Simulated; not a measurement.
Relaxed Ba$_{2}$TaBiO$_{6}$ (space group Fm-3m):

```xyz
10
Lattice="0.0000 4.2483 4.2483 4.2483 0.0000 4.2483 4.2483 4.2483 0.0000" Properties=species:S:1:pos:R:3 pbc="T T T"
Ba     2.1242     2.1242     2.1242
Ba     6.3725     6.3725     6.3725
Ta     4.2483     4.2483     4.2483
Bi     0.0000     0.0000     0.0000
O      6.2143     4.2483     4.2483
O      2.2824     4.2483     4.2483
O      4.2483     6.2143     4.2483
O      4.2483     2.2824     4.2483
O      4.2483     4.2483     6.2143
O      4.2483     4.2483     2.2824
```

A phonon eigenvector at Γ is frozen into this cell: atom i moves by Q times the vector below, so Q is the largest atomic displacement, in Å. The cell is held. It is one choice among 3 degenerate patterns.

```
atom      x      y       z
----  -----  -----  ------
O5    0.000  0.000  -1.000
O6    0.000  0.000  -1.000
O7    0.000  0.000   1.000
O8    0.000  0.000   1.000
```

Atoms not listed stay in place.

Method: LDA (plane waves to 420 eV, PAW, scalar-relativistic). k mesh 7×7×7 (Γ-centred), Fermi-Dirac smearing 0.05 eV. Ba2TaBiO6 is run without spin polarisation. Ba2TaBiO6 was relaxed with its symmetry unable to fall, and this cubic cell is a saddle, not a minimum: other modes at Γ are imaginary (the largest 152i cm⁻¹). Spin-orbit coupling is left out, though Bi and Ta are heavy. This structure of Ba2TaBiO6 comes from the Materials Project and wasn't matched to a measured cell, so whether it has been observed is unchecked.

```csv
Q (Å),−dE/dQ from forces (eV/Å)
-0.100,0.253
-0.083,0.194
-0.067,0.144
-0.050,0.102
-0.033,0.065
-0.017,0.031
0.000,0.000
0.017,-0.031
0.033,-0.065
0.050,-0.102
0.067,-0.144
0.083,-0.194
0.100,-0.253
```

Problem. What harmonic wavenumber does the curvature at Q = 0 give?

Solution. 89 cm⁻¹. E″ = 1.86 eV/Å², M = Σ mᵢ|uᵢ|² = 64.0 u, ν̃ = 521.5·√(|E″|/M).

(A displaced cell: forces are minus the slopes of the energy, force constants its curvatures, and phonons follow from these.)
